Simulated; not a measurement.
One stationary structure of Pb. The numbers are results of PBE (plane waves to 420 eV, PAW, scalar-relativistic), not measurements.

```xyz
3
Lattice="0.0000 3.8197 3.8197 3.8197 0.0000 3.8197 3.8197 3.8197 0.0000" Properties=species:S:1:pos:R:3 pbc="T T T"
Pb     1.9098     1.9098     1.9098
Pb     5.7295     5.7295     5.7295
Pb     0.0000     0.0000     0.0000
```

Task: Determine the symmetry and give the standard cell with its independent sites.

Result: Space group Fm-3m (No. 225); a = b = c = 7.6394 Å, α = β = γ = 90.00°

```json
[
 {"atom": "Pb", "site": "8c", "symmetry": "-43m", "x": "0.2500", "y": "0.2500", "z": "0.2500"},
 {"atom": "Pb", "site": "4a", "symmetry": "m-3m", "x": "0.0000", "y": "0.0000", "z": "0.0000"}
]
```

Task: Give the shortest distances between elements (the closest pairs, up to four, under 3.6 Å).

Result: Pb–Pb 3.31 Å.

```yaml
volume_per_atom: 37.15 Å³
band_gap: no gap (metallic)
Density of states at the Fermi level: about 0.36 states/eV/atom (0.05 eV Fermi–Dirac broadening, 11×11×11 k-mesh)
```

No spin polarisation in the result.

The run could not lose the symmetry of its start, so the end can be a saddle point.

All atoms sit on sites fixed by symmetry, so only the cell could relax.

The relaxed structure here is a generated cell of Pb: the first start was made by a random draw of sites in a space group, and the end was not matched to a known phase here, so it may be hypothetical. A known form of Pb has the same space group but another cell.
